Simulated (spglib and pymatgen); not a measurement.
Space group Cmcm (No. 63); a = 3.994 Å, b = 9.907 Å, c = 3.667 Å, α = β = γ = 90.00°

| atom | site | symmetry | x | y | z |
|---|---|---|---|---|---|
| Sc | 4c | m2m | 0.0000 | 0.1392 | 0.7500 |
| Si | 4c | m2m | 0.0000 | 0.5806 | 0.2500 |

Q: Generate every atomic position in the conventional cell.

A: 8 atoms, in fractional coordinates:

| atom | x | y | z |
|---|---|---|---|
| Sc | 0.0000 | 0.1392 | 0.7500 |
| Sc | 0.0000 | 0.8608 | 0.2500 |
| Sc | 0.5000 | 0.3608 | 0.2500 |
| Sc | 0.5000 | 0.6392 | 0.7500 |
| Si | 0.0000 | 0.4194 | 0.7500 |
| Si | 0.0000 | 0.5806 | 0.2500 |
| Si | 0.5000 | 0.0806 | 0.2500 |
| Si | 0.5000 | 0.9194 | 0.7500 |

Coordinates from mp-9969 of the Materials Project (computed, not measured). By spglib and pymatgen, symprec 0.01 Å.
